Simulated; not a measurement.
In DFT-r²SCAN with PAW potentials, Si in the cubic phase (Ia-3; Si on 16c) relaxes to a = 6.647 Å. Si has 4 nearest neighbours from 2.32 Å (tetrahedral).

Electronic character: no gap, with almost no states at the Fermi level (zero-gap or semimetallic).

The bulk modulus is 914 kbar. The relaxed-ion elastic constants in GPa are C11 = 191, C12 = 41.3, C44 = 72.9. The elastic constants imply a Debye temperature near 670 K. The highest mode at Γ lies at 56.2 meV.

The workflow started from an entry of the Crystallography Open Database (COD), which files this formula under 3 space groups. It is not the phase usual at ambient conditions (space group No. 227). Symmetry was held in the r²SCAN relaxation; its stability against distortions is not shown here. As this level gives no gap, shear constants depend on the k-mesh and smearing (Fermi–Dirac, 0.1 eV here).

Potentials: the later of the program's two PAW sets.
